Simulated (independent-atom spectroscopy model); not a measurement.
Calculated thin-foil intensities (RBEB ionisation, xraylib yields and rates) for an ideal detector. Only a fixed set of main lines is modelled (Kα, Kβ; from Sc Lℓ, Lη, Lα, Lβ1-4,6,15, Lγ1-3; from Gd Mα and Mβ, which are rough), and Siegbahn partners within 80 eV are merged at their weighted mean. Lines under 0.5 % are left out. Conditions: 80 keV beam, spectrum up to 10 keV.

Q: Which composition gives this spectrum?

| energy (keV) | relative intensity |
| --- | --- |
| 0.957 | 3.3 |
| 0.984 | 1.4 |
| 1.098 | 62.9 |
| 1.125 | 28.6 |
| 1.193 | 3.5 |
| 1.792 | 3.9 |
| 1.876 | 1.4 |
| 2.042 | 100.0 |
| 2.124 | 41.2 |
| 2.171 | 0.63 |
| 2.196 | 6.5 |
| 2.219 | 1.2 |
| 2.304 | 0.51 |
| 2.503 | 0.95 |
| 9.243 | 46.2 |

In this model the signal per atom, relative to the largest, is 0.943 for the peak at 1.098, 1.00 for the peak at 2.042.

A. Zr₃Ga₂
B. ZrGa
C. Zr₃Ga₅
D. Zr₂Ga₃

A: A. Assignments: 0.957 Ga Lℓ, 0.984 Ga Lη, 1.098 Ga Lα1,2, 1.125 Ga Lβ1, 1.193 Ga Lβ3,4, 1.792 Zr Lℓ, 1.876 Zr Lη, 2.042 Zr Lα1,2, 2.124 Zr Lβ1, 2.171 Zr Lβ6, 2.196 Zr Lβ3,4, 2.219 Zr Lβ2,15, 2.304 Zr Lγ1, 2.503 Zr Lγ2,3, 9.243 Ga Kα1,2. Intensity over signal per atom gives Ga 62.9/0.943 ≈ 67, Zr 100.0/1.00 ≈ 100, in the ratio 2 : 3.
